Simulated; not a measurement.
Q: Zn3N2 (anti-bixbyite, Ia-3) is relaxed with PBEsol in a plane-wave PAW code. What lattice parameters of the conventional cell result?

A: a = 9.688 Å.

Q: Give the free coordinates with the occupied sites.

A: In one choice of origin and axes:

```json
[
 {"atom": "Zn", "site": "48e", "symmetry": "1", "x": "0.1012", "y": "0.3501", "z": "0.1273"},
 {"atom": "N", "site": "24d", "symmetry": "2..", "x": "0.0000", "y": "0.2500", "z": "0.4801"},
 {"atom": "N", "site": "8b", "symmetry": ".-3.", "x": "0.2500", "y": "0.2500", "z": "0.2500"}
]
```

Q: Is it a metal or does it have a gap at this level?

A: No gap at this level.

Symmetry was held in the PBEsol relaxation.

Potentials: the later of the program's two PAW sets.
